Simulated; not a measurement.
With the unnamed program at the r²SCAN level (PAW), B2Ir in the hexagonal phase (P6_3/mmc; Ir on 2c, B on 4f) relaxes to a = 3.061 Å, c = 7.021 Å. Its formation energy from the elements is -62 meV/atom, with no fitted shifts.

Electronic character: metallic (no gap). Gap from r²SCAN with spin–orbit coupling: none (metallic).

An equation-of-state fit gives a bulk modulus of 271 GPa. The relaxed-ion elastic constants in GPa are C11 = 342, C12 = 201, C13 = 253, C33 = 756, C44 = 134. The elastic constants imply a Debye temperature near 465 K. Bader charges are Ir -0.32, B +0.16 e.

The start of the workflow was typed in or built on a structure type; neither database checked (COD, Materials Project) lists it. Whether it is the stable phase at ambient conditions was not checked. The cell was relaxed with r²SCAN under the symmetry of its start; its stability against distortions is not shown here. No spin polarisation was allowed. As this level gives no gap, shear constants depend on the k-mesh and smearing (Fermi–Dirac, 0.1 eV here). On the denser mesh and wider smearing of the elastic run this cell carries a stress of 0.6 GPa. The references are the lowest solids computed at this level, not always the standard phases. Spin–orbit coupling is left out wherever it is not named.

Potentials: the earlier of the program's two PAW sets. The files were generated under PBE; for other functionals the program regenerates the frozen cores, and for LDA and PBEsol the local potential too.
